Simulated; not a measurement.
Mg:
```yaml
crystal:
  lattice:
    - [3.04460, 0.00000, 0.00000]
    - [-1.52230, 2.63670, 0.00000]
    - [0.00000, 0.00000, 26.00000]
  atoms:
    - { symbol: Mg, position: [0.00000, 0.00000, 0.50000] }
```
The layer is periodic in x and y and isolated along z.

Relaxed with r²SCAN+D4.

Q: All from r²SCAN+D4 in a plane-wave PAW code, unless another level is named. Give the electronic character.

A: metallic.

Q: What about the work function?

A: 3.65 eV.

Space group P6/mmm (flat triangular-type). The layer was typed in or built on a layer type; whether it exists free-standing was not checked. It is flat by the symmetry kept. The cell was relaxed with r²SCAN+D4 under the symmetry of its start; its stability against distortions is not shown here. The pairwise dispersion correction was not fitted to metals.

Potentials: the later of the program's two PAW sets.
